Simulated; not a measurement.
An unnamed-code run. Input:

Unnamed-code input:
```yaml
crystal:
  lattice:
    - [5.7365692447, 0.0, 0.0]
    - [0.0, 5.7365692447, 0.0]
    - [0.0, 0.0, 5.7365692447]
  atoms:
    - { symbol: N, position: [0.0549995784, 0.0549995784, 0.0549995784] }
    - { symbol: N, position: [0.9450004216, 0.9450004216, 0.9450004216] }
    - { symbol: N, position: [0.4450004216, 0.9450004216, 0.5549995784] }
    - { symbol: N, position: [0.5549995784, 0.0549995784, 0.4450004216] }
    - { symbol: N, position: [0.5549995784, 0.4450004216, 0.9450004216] }
    - { symbol: N, position: [0.4450004216, 0.5549995784, 0.0549995784] }
    - { symbol: N, position: [0.9450004216, 0.5549995784, 0.4450004216] }
    - { symbol: N, position: [0.0549995784, 0.4450004216, 0.5549995784] }
kpoints:
  mp_grid: { grid: [5, 5, 5] }
hamiltonian:
  xc: r2scan
  pseudopotentials: { kind: paw }
scf:
  occupations: { method: gaussian, width: 0.01 }
relax:
  f_tol: 0.01
  max_steps: 60
  cell: { stress_tol: 0.008 }
output: { eigenvalues: true }
```

Output (shortened):

```
Relaxation: its limit of steps is 60 (relax.max_steps)
Pseudopotentials: kind: paw
Pseudopotential: N, paw, valence charge 5
Functional definition: r2SCAN
Crystal: 8 atoms, lattice volume = 188.780 Å³
Basis set: ecut = 500 eV, 4801 PW (Γ), exchange–correlation on 180×180×180 points (64 copies of the dense FFT grid, shifted against one another)
Bands: 28, of which v1, the nominal top of the filled ones, is band 20 counted from 1 (19 counted from 0)
Symmetry: 24 space group operations
Space group: Pa-3 (ITA 205), of the structure as read, at distance tolerance 5.7e-5 Å
k-points: 11 of 125
PAW frozen core: N, regenerated for the run's functional
Initial wavefunctions: pseudopotential atomic-orbital guess
Eigensolver: davidson
Functional: x = r2scan, c = r2scan; τ floored in thin density (d = 2e-4 eV/Å³)
all-band conjugate gradients solve this SCF's bands
SCF 1 converged in 6 iterations: F = -3078.623087 eV  dr2 = 9.84e-9
relax step   1: F+E_penalty+E_count = -3078.62308678 eV  Δ(F+E_penalty+E_count) = +0.000e0 eV  max|allowed force component| = 9.448e-4 eV/Å  Δτ_max = 0.0000 Å  P = +0.029 GPa  Ω = 188.780 Å³  (6 SCF iters, dr2 threshold 1.00e-7 eV, accepted)
density extrapolation: transplant  |δρ|_rms = 7.593e-2 e/Å³  SAD shift = 1.349e-3 e/Å³
Crystal: 8 atoms, lattice volume = 189.414 Å³
Initial density: handed on by an earlier stage of this run
Initial wavefunctions: those handed on with the density
SCF 2 converged in 5 iterations: F = -3078.622955 eV  dr2 = 1.53e-9
relax step   2: F+E_penalty+E_count = -3078.62295495 eV  Δ(F+E_penalty+E_count) = +1.318e-4 eV  max|allowed force component| = 7.470e-4 eV/Å  Δτ_max = 0.0006 Å  P = +0.027 GPa  Ω = 189.414 Å³  energy of the carried Pulay correction = -2.448e-4 eV  (5 SCF …
density extrapolation: transplant  |δρ|_rms = 7.580e-2 e/Å³  SAD shift = 6.483e-3 e/Å³
Crystal: 8 atoms, lattice volume = 192.509 Å³
Basis set: ecut = 500 eV, 4945 PW (Γ), exchange–correlation on 180×180×180 points (64 copies of the dense FFT grid, shifted against one another)
SCF 3 converged in 6 iterations: F = -3078.622030 eV  dr2 = 2.83e-10
relax step   3: F+E_penalty+E_count = -3078.62203026 eV  Δ(F+E_penalty+E_count) = +9.247e-4 eV  max|allowed force component| = 2.194e-3 eV/Å  Δτ_max = 0.0029 Å  P = +0.006 GPa  Ω = 192.509 Å³  energy of the carried Pulay correction = -1.429e-3 eV  (6 SCF …
density extrapolation: transplant  |δρ|_rms = 7.517e-2 e/Å³  SAD shift = 3.841e-4 e/Å³
Crystal: 8 atoms, lattice volume = 192.697 Å³
SCF 4 converged in 6 iterations: F = -3078.621960 eV  dr2 = 1.13e-12
relax step   4: F+E_penalty+E_count = -3078.62196029 eV  Δ(F+E_penalty+E_count) = +6.998e-5 eV  max|allowed force component| = 1.415e-4 eV/Å  Δτ_max = 0.0002 Å  P =  0.000 GPa  Ω = 192.697 Å³  energy of the carried Pulay correction = -1.500e-3 eV  (6 SCF iters, accepted)
Crystal: 8 atoms, lattice volume = 192.697 Å³
Initial wavefunctions: pseudopotential atomic-orbital guess (no wavefunctions were taken with the density)
SCF 5 converged in 5 iterations: F = -3078.623496 eV  dr2 = 6.68e-13
relax step   5: F+E_penalty+E_count = -3078.62349567 eV  Δ(F+E_penalty+E_count) = -1.535e-3 eV  max|allowed force component| = 1.599e-3 eV/Å  Δτ_max = 0.0000 Å  P = -0.002 GPa  Ω = 192.697 Å³  stress off target by 1.69e-3 GPa  SCF on the basis re-selected at …
SCF converged after 5 iterations
Stability not checked: this state was not tested for a lower state beside it, because too few of the mixer's solves of this state at the end of the SCF gave a …
Free energy (F): -3078.623496 eV
Harris-Foulkes:  -3078.623496 eV  (|F-HF|=5.46e-12)
Internal energy: -3078.623496 eV  (E = F + TS)
E sigma→0 (E₀):  -3078.623496 eV
Fermi energy:    -2.342858 eV
--- Per-component energies (eV) ---
  E_band       = -466.180978
  E_kinetic    = 1005.522113
  E_local      = -3073.634876  (includes V_loc(G=0)·N_el)
  E_nonlocal   = 380.823037
  E_hartree    = 993.483291
  E_xc         = -454.633846
  E_vxc        = -653.941996  (∫ρ·V_xc dr)
  E_paw        = -1031.915862  (= ΣΔE_a)
  E_vpaw       = -157.999437  (= ΣTr[D̂ρ^β])
  E_aug_tail   = 0.000139  (compensation charges beyond the density's cutoff)
  E_vtau       = 46.083489  (kinetic-family band-sum trace: ∫τ·v_τ [+ j·A + Jᵃ·Aᵃ] dr)
  E_ewald      = -898.030974
  E_core_change = -0.236517  (= ΣΔE_core)
  E_smearing   =  0.000000  (= −TS)
  E_closure    =  0.000000  (closes the sum)
  Σ components = -3078.623496   (vs F -3078.623496, Δ=0.00e0)
--- Forces (eV/Å), atoms counted from 1 ---
  atom   1  N     -0.00159869    -0.00159869    -0.00159869
  atom   2  N      0.00159869     0.00159869     0.00159869
  atom   3  N      0.00159869     0.00159869    -0.00159869
  atom   4  N     -0.00159869    -0.00159869     0.00159869
  atom   5  N     -0.00159869     0.00159869     0.00159869
  atom   6  N      0.00159869    -0.00159869    -0.00159869
  atom   7  N      0.00159869    -0.00159869     0.00159869
  atom   8  N     -0.00159869     0.00159869    -0.00159869
  max |Σ_I F_I| component: 1.08e-18 eV/Å
--- Stress (GPa, compression-positive) ---
       -0.001689       0.000000       0.000000
        0.000000      -0.001689       0.000000
        0.000000       0.000000      -0.001689
  P = ⅓ Tr σ = -0.0017 GPa (-0.017 kbar)
  The stress holds the Pulay correction. Without it, at fixed plane waves, as pw.x and ABINIT print it: P = -0.0624 GPa
  The stress includes an estimate of the error left by incomplete SCF convergence (largest component  0.0000 GPa …
--- Band table (eV; the first three rows and the last of 11) ---
  k-point 0: bands = ["-25.6345", "-25.5919", "-25.5919", "-25.5919", "-10.2147", "-10.2147", "-10.2147", "-10.0916", "-8.0570", "-8.0570", "-8.0570", "-7.8919", "-7.8919", "-7.7523", "-7.7523", "-7.7523", "-7.2157", "-6.4988", "-6.4988", "-6.4988", "1.7969", …
  k-point 1: bands = ["-25.6304", "-25.5959", "-25.5918", "-25.5918", "-10.2125", "-10.2120", "-10.2026", "-10.1031", "-8.0664", "-8.0482", "-8.0470", "-7.9132", "-7.8820", "-7.8269", "-7.7753", "-7.7686", "-7.0840", "-6.5369", "-6.4927", "-6.4925", "1.8623", …
  k-point 2: bands = ["-25.6197", "-25.6066", "-25.5918", "-25.5918", "-10.2087", "-10.2082", "-10.1715", "-10.1335", "-8.0751", "-8.0556", "-8.0148", "-7.9636", "-7.8764", "-7.8522", "-7.8312", "-7.8087", "-6.8517", "-6.6554", "-6.4829", "-6.4827", "1.9947", …
  k-point 10: bands = ["-25.6053", "-25.6012", "-25.6012", "-25.6012", "-10.2054", "-10.2054", "-10.2025", "-10.1938", "-8.0809", "-8.0477", "-8.0471", "-8.0471", "-7.7781", "-7.7781", "-7.7519", "-7.7519", "-6.6952", "-6.6402", "-6.6402", "-6.6343", …
  band table: 28 of 28 bands, residual norms ≤ 1.0e-3 eV
--- Relaxed structure (4 steps of the walk, 4 accepted, 1 SCFs on fresh bases) ---
  F+E_penalty+E_count = -3078.62349567 eV   max|allowed force component| = 1.599e-3 eV/Å   (the final SCF, on the basis selected at the relaxed cell)
to start a new deck from the relaxed geometry:
  cell:  # Å, volume = 192.6966 Å³
    - [5.775966693762467, 0.0, 0.0]
    - [0.0, 5.775966693762467, 0.0]
    - [0.0, 0.0, 5.775966693762467]
  atoms:
    - { symbol: N, position: [0.05462577451433557, 0.05462577451433557, 0.05462577451433557] }
    - { symbol: N, position: [0.9453742254856644, 0.9453742254856644, 0.9453742254856644] }
    - { symbol: N, position: [0.4453742254856644, 0.9453742254856644, 0.5546257745143356] }
    - { symbol: N, position: [0.5546257745143356, 0.05462577451433557, 0.4453742254856644] }
    - { symbol: N, position: [0.5546257745143356, 0.4453742254856644, 0.9453742254856644] }
    - { symbol: N, position: [0.4453742254856644, 0.5546257745143356, 0.05462577451433557] }
    - { symbol: N, position: [0.9453742254856644, 0.5546257745143356, 0.4453742254856644] }
    - { symbol: N, position: [0.05462577451433557, 0.4453742254856644, 0.5546257745143356] }
```

Cost: very roughly 50 core-seconds on shared cores.

Symmetry was held in the r²SCAN relaxation. The substance is a gas or liquid at ambient conditions; this is its low-temperature solid. A crystal of weakly bound molecules computed without a dispersion correction: the cell and the soft elastic constants depend strongly on that.

Potentials: the later of the program's two PAW sets.

The unnamed code is a plane-wave DFT program.
